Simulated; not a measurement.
Relaxed SiSe2 (SiS2 type, space group Ibam):

```yaml
crystal:
  lattice:
    - [-3.14954, 4.65342, 2.92796]
    - [3.14954, -4.65342, 2.92796]
    - [3.14954, 4.65342, -2.92796]
  atoms:
    - { symbol: Se, position: [0.87181, 0.79473, 0.66653] }
    - { symbol: Se, position: [0.37181, 0.70527, 0.07708] }
    - { symbol: Se, position: [0.62819, 0.29473, 0.92292] }
    - { symbol: Se, position: [0.12819, 0.20527, 0.33347] }
    - { symbol: Si, position: [0.75000, 0.75000, 0.00000] }
    - { symbol: Si, position: [0.25000, 0.25000, 0.00000] }
```

Scan: atom 6 (Si, nearest neighbour Se at 2.289 Å; its periodic images, 5.9 Å or more away, move with it) is displaced along Cartesian [111], direction (0.577, 0.577, 0.577) in Cartesian axes, by s. The other atoms stay.

Method: PBEsol (plane waves to 420 eV, PAW, scalar-relativistic). k mesh 6×6×6 (Γ-centred), Fermi-Dirac smearing 0.05 eV. Energies are smeared free energies. SiSe2 was relaxed with its symmetry unable to fall. The PAW data are the program's earlier set. ΔE is measured from the undisplaced structure.

Q: Give the computed ΔE (eV/cell) at s (Å) = -0.460, -0.368, -0.184, 0.092, 0.184, 0.276.

A: 
```json
[
 {"s (Å)": "-0.460", "ΔE (eV/cell)": "2.675"},
 {"s (Å)": "-0.368", "ΔE (eV/cell)": "1.512"},
 {"s (Å)": "-0.184", "ΔE (eV/cell)": "0.302"},
 {"s (Å)": "0.092", "ΔE (eV/cell)": "0.056"},
 {"s (Å)": "0.184", "ΔE (eV/cell)": "0.202"},
 {"s (Å)": "0.276", "ΔE (eV/cell)": "0.412"}
]
```

(A displaced cell: forces are minus the slopes of the energy, force constants its curvatures, and phonons follow from these.)
